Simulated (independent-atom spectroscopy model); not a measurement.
X-ray reflectivity of BN / ZrO₂ / ZnO / Si

Simulated: specular X-ray reflectivity by Parratt recursion with Névot-Croce roughness and Henke factors; no beam divergence or background; θ is the grazing angle of incidence, not 2θ. Photon energy 10000 eV; layers from the top.

| layer | density (g/cm³) | thickness (nm) | roughness of its top (nm) |
| --- | --- | --- | --- |
| BN | 1.84 | 2.41 | 0.44 |
| ZrO₂ | 5.09 | 15.1 | 0.8 |
| ZnO | 4.81 | 6.22 | 0.39 |
| Si | 2.33 | substrate | 0.96 |

```
θ (°)  log₁₀ R
 0.08    -0.01
 0.11    -0.01
 0.14    -0.01
 0.17    -0.02
  0.2    -0.03
 0.23    -0.08
 0.26    -0.29
 0.29    -1.24
 0.32    -1.53
 0.35    -1.45
 0.38    -1.87
 0.41    -2.51
 0.44    -2.41
 0.47    -2.41
  0.5    -2.81
 0.53    -3.80
 0.56    -3.42
 0.59    -3.09
 0.62    -3.19
 0.65    -3.59
 0.68    -4.29
 0.71    -4.34
 0.74    -4.18
 0.77    -4.28
  0.8    -4.39
 0.83    -4.39
 0.86    -4.50
 0.89    -4.86
 0.92    -5.18
 0.95    -4.86
 0.98    -4.72
 1.01    -4.84
 1.04    -5.00
 1.07    -4.78
  1.1    -4.55
 1.13    -4.53
 1.16    -4.71
 1.19    -5.11
 1.22    -5.28
 1.25    -4.97
```

The reflectivity stays below one half from 0.29° on. Away from its ends the grid shows 7 minima deeper than 0.02 in log₁₀ R, and log₁₀ R is -5.0 at 1.25°.
